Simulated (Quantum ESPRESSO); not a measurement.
```yaml
crystal:
  lattice:
    - [0.00000, 4.00928, 3.94944]
    - [4.00928, 0.00000, 3.94944]
    - [4.00928, 4.00928, 0.00000]
  atoms:
    - { symbol: K, position: [0.75000, 0.75000, 0.75000] }
    - { symbol: K, position: [0.25000, 0.25000, 0.25000] }
    - { symbol: Li, position: [0.50000, 0.50000, 0.50000] }
    - { symbol: Al, position: [0.00000, 0.00000, 0.00000] }
    - { symbol: F, position: [0.76977, 0.23023, 0.23023] }
    - { symbol: F, position: [0.23023, 0.76977, 0.76977] }
    - { symbol: F, position: [0.23023, 0.76977, 0.23023] }
    - { symbol: F, position: [0.76977, 0.23023, 0.76977] }
    - { symbol: F, position: [0.23362, 0.23362, 0.76638] }
    - { symbol: F, position: [0.76638, 0.76638, 0.23362] }
```
The cell was made here from a computed Materials Project entry: strained by -1 % along the cube axis and by +0.5 % across it, atoms relaxed (PBE without dispersion, pw.x of a modified build of Quantum ESPRESSO, symmetry kept). The parent is K2LiAlF6 in Fm-3m; whether this form has been observed was not checked. Stability against distortions was not tested.

A lattice sum over point charges, one formal value an element (K +1, Li +1, Al +3, F -1), with no Sternheimer factor, costs far less than a self-consistent run. Taken along the main axis of each site's self-consistent tensor, it gives:

```json
[
 {"site": "F1 (atoms 5, 6, 7, 8)", "V along that axis, point charges (a.u.)": "0.120"},
 {"site": "F2 (atoms 9, 10)", "V along that axis, point charges (a.u.)": "0.124"}
]
```

**Question.** How do the values of PBE PAW (JTH datasets; density from pw.x of Quantum ESPRESSO, gradients reconstructed from it by a script) compare?

**Answer.** 
```csv
site,"Vzz, PAW (a.u.)",PAW over point charges
F1,0.761,6.3
F2,0.768,6.2
```
  Cores are frozen. Against all-electron runs on small test molecules, this scheme's |Vzz| missed by −6 to +4 % (−29 % in KF) on F.
